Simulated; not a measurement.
Structures of CaH3Pd: which is lowest?

Plane-wave DFT with scalar-relativistic PAW potentials, cutoff 420 eV, Γ-centred meshes chosen by cell and gap, Gaussian smearing with energies taken to zero width. Every cell was relaxed (cell and atoms) in a run of its own, within the symmetry of its start. Functional: PBE.

Relaxed structures (starts from databases or built by putting these elements on another compound's sites):
A. Pm-3m, 5 atoms in the computed cell, a = 3.724 Å; sites (symmetry × multiplicity) Ca m-3m × 1, H 4/mm.m × 3, Pd m-3m × 1; start: built
B. R-3c, 10 atoms in the computed cell, a = 4.724 Å, c = 20.683 Å; sites (symmetry × multiplicity) Ca -3. × 6, H .2 × 18, Pd 32 × 6; start: built
C. P6_3/mmc, 10 atoms in the computed cell, a = 5.013 Å, c = 5.267 Å; sites (symmetry × multiplicity) Ca -6m2 × 2, H mm2 × 6, Pd -3m. × 2; start: built

Problem. Rank them by energy. Could pressure change the order?

Solution.
| structure | group | E − E(lowest) (meV/atom) | V (Å³/atom) | gap on mesh (eV) |
| --- | --- | --- | --- | --- |
| A | Pm-3m | 0.0 | 10.33 | 0.00 |
| C | P6_3/mmc | 165 | 11.46 | 0.00 |
| B | R-3c | 361 | 13.32 | 0.00 |

A is lowest, 165 meV/atom under C. The lowest is also the densest of these, so pressure wouldn't bring one of the others in at first order. Other structures may lie lower than all of these, and vibrations aren't counted.

Cost: 3 timed runs behind this (PBE cell relaxation; inputs of 5 to 10 atoms) needed 41 s to 4.9 min of wall time each, on one thread of Arm Neoverse V2. Launch command: `dft run input.yaml --threads 1 --pin off --max-ram 2560MiB --backend cpu --events-out ev --progress --plain --runs-dir out`. The hosts were shared, and the program was a development build.
